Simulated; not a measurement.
# BiSbS: balancing the decomposition

Level of theory: DFT PBE, scalar-relativistic, plane waves, PAW. All cells share a 420 eV cutoff and Γ-centred k meshes spaced at most about 0.3 Å⁻¹ (about 0.25 or finer for metals, 2π included). No spin polarisation.

Formation energies are uncorrected and refer to the elements' standard structures at the same level.

Temperature and zero-point effects are left out. No dispersion correction is applied, so the spacing and binding between layers, chains or molecules are poorly described (Bi2S3 Pnma). These runs have no spin–orbit coupling, which can matter for Bi and Sb. The reference form of S is held partly by dispersion forces, which this level lacks.

A trial structure of BiSbS (reached from: GdTlZn type (P-3m1); relaxed: space group P-3m1 (No. 164), a = 4.883 Å, c = 7.528 Å) has a formation energy of 0.190 eV/atom. At its composition the lowest mixture among the elements and 8 reference phases computed alike (others may be missing) consists of these:

```tsv
phase	source	ΔE_f (eV/atom)
Sb (solid)	element	-0.002
Bi2S3 (Pnma)	Materials Project	-0.362
BiSb (R3m)	Materials Project	-0.008
```

The lowest database cell of Sb (-0.002) lies slightly below the reference, hence the non-zero entry.

Q: Write the balanced decomposition and find its energy per atom, per formula unit and per mole of formula units.

A: Balancing Bi, Sb and S gives 3 BiSbS → 2 Sb + Bi2S3 + BiSb. The left side holds 9 atoms, and the products take 2/9 (Sb), 5/9 (Bi2S3) and 2/9 (BiSb) of them. The mixture therefore lies at 2/9 × (-0.002) + 5/9 × (-0.362) + 2/9 × (-0.008) = -0.203 eV/atom. The reaction energy is -0.203 − (0.190) = -0.393 eV/atom. Times 3 atoms that is -1.179 eV per BiSbS, and times 96.485 it is -114 kJ per mole of BiSbS. Decomposition is downhill, so the trial structure is unstable against this mixture.
